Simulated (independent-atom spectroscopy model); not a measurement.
Simulated ion backscattering from a thin film (Rutherford cross sections with L'Ecuyer screening, mean atomic weights, no energy loss or resonances); ideal resolution, and atoms about as light as the ion give no peak. Conditions: 1.5 MeV ⁴He ions, scattering angle 170°.

Problem. Every element of the compound shows at least one peak. Which elements are present, and in what ratio?

| energy (keV) | relative intensity |
| --- | --- |
| 379 | 1.2 |
| 1128 | 100.0 |
| 1271 | 24.9 |

In this model the signal per atom, relative to the largest, is 0.0164 for the peak at 379, 0.382 for the peak at 1128, 1.00 for the peak at 1271.

Solution. Fe₂₁Mo₂C₆. Assignments: 379 C, 1128 Fe, 1271 Mo. Intensity over signal per atom gives C 1.2/0.0164 ≈ 75, Fe 100.0/0.382 ≈ 260, Mo 24.9/1.00 ≈ 25, in the ratio 6 : 21 : 2.
